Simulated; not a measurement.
Relaxed ZrSe2 (CdI2 type):

```yaml
crystal:
  lattice:
    - [3.78852, 0.00000, 0.00000]
    - [-1.89426, 3.28095, 0.00000]
    - [0.00000, 0.00000, 6.18210]
  atoms:
    - { symbol: Zr, position: [0.00000, 0.00000, 0.00000] }
    - { symbol: Se, position: [0.33333, 0.66667, 0.25371] }
    - { symbol: Se, position: [0.66667, 0.33333, 0.74629] }
```

In this cell atom 3 (Se, nearest neighbour Zr at 2.692 Å; its periodic images, 3.8 Å or more away, move with it) is moved by u·(0.707, 0.707, 0.000) + v·(0.000, 0.000, 1.000); the rest is frozen.

Computed with r2SCAN+rVV10 (plane waves to 500 eV, PAW, scalar-relativistic). k mesh 8×8×5 (Γ-centred), Fermi-Dirac smearing 0.05 eV. Points where atoms come too close for the PAW data are left out (x in tables, blank in figures). As the smearing reaches across the gap at some points, energies and forces of such displacements shift with the k mesh and the smearing. Fu and Fv are the components of the force on the atom. ZrSe2 is run without spin polarisation. ZrSe2 was relaxed with its symmetry unable to fall.

```
Fv (eV/Å)   u = -0.670  u = -0.447  u = -0.223  u = 0.000  u = 0.223  u = 0.447  u = 0.670
----------  ----------  ----------  ----------  ---------  ---------  ---------  ---------
v = -0.670        3.62        3.88        4.01       4.05       4.01       3.91       3.78
v = -0.447        2.07        2.76        3.13       3.23       3.15       2.94       2.70
v = -0.223       -0.67        0.83        1.61       1.84       1.66          ?          ?
v = 0.000            x       -1.79       -0.39       0.00          ?      -1.05      -2.02
v = 0.223            x       -4.87       -2.68      -2.08      -2.54      -3.71      -5.28
v = 0.447            x           x       -5.04      -4.23      -4.85          x          x
v = 0.670            x           x           x      -6.16      -6.90          x          x
```

**Question.** Complete the blanks.

**Answer.** 
- v = -0.223, u = 0.447: 1.24
- v = -0.223, u = 0.670: 0.71
- v = 0.000, u = 0.223: -0.30

(For displaced atoms, the force is minus the slope of the energy, and its curvature is a force constant, which sets phonon frequencies.)
